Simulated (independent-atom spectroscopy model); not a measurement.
**Angle-resolved photoemission from 0.53 nm SiC on GaAs**

Calculated: angle-resolved photoelectron peak ratio of a uniform film on a substrate, with effective attenuation lengths from TPP-2M inelastic mean free paths (nominal band gaps) corrected for elastic scattering by the single-scattering albedo, Dirac-Hartree-Slater cross sections, magic-angle geometry in the dipole approximation. Angles are from the surface normal. Film SiC (3.04 g/cm³) on GaAs (5.32 g/cm³), photon energy 5414.7 eV, peaks Si 1s (film) and As 2p3/2 (substrate).

Attenuation lengths: 6.02 nm for the film peak in the film, 6.77 nm for the substrate peak in the film and 6.23 nm in the substrate.

The ratio is R = R∞·[1 − exp(−d/(L_f cos θ))]/exp(−d/(L_s cos θ)), with L_f and L_s the first two lengths and R∞ = 1.795 the ratio of the bulk signals, which holds the third.

```csv
emission angle (°),film/substrate ratio
0,0.164
10,0.166
20,0.174
30,0.190
40,0.216
45,0.235
50,0.259
55,0.293
```
